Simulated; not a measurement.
Cu$_{3}$Au:
```xyz
4
Lattice="3.7355 0.0000 0.0000 0.0000 3.7355 0.0000 0.0000 0.0000 3.7355" Properties=species:S:1:pos:R:3 pbc="T T T"
Cu     0.0000     1.8678     1.8678
Cu     1.8678     0.0000     1.8678
Cu     1.8678     1.8678     0.0000
Au     0.0000     0.0000     0.0000
```

Relaxed with r²SCAN.

**Question.** Decompose the optical modes at the zone centre into irreducible representations, and say which are infrared and Raman allowed.

**Answer.** Point group m-3m: Γ_opt = 2T1u + T2u. Infrared: T1u. Raman: none.

**Question.** Assign frequencies (DFPT, DFT-r²SCAN with PAW potentials).

**Answer.** T1u 120, T2u 171, T1u 216 cm⁻¹.

Space group Pm-3m (Cu3Au type). Symmetry was held in the r²SCAN relaxation. The run is not spin-polarised. As this level gives no gap, phonon frequencies hold no LO–TO term and depend on the k-mesh and smearing (Fermi–Dirac, 0.1 eV here). Scalar-relativistic: spin–orbit coupling is off unless named, which matters more the heavier the elements.

Potentials: the earlier of the program's two PAW sets. The files were generated under PBE; for other functionals the program regenerates the frozen cores, and for LDA and PBEsol the local potential too.
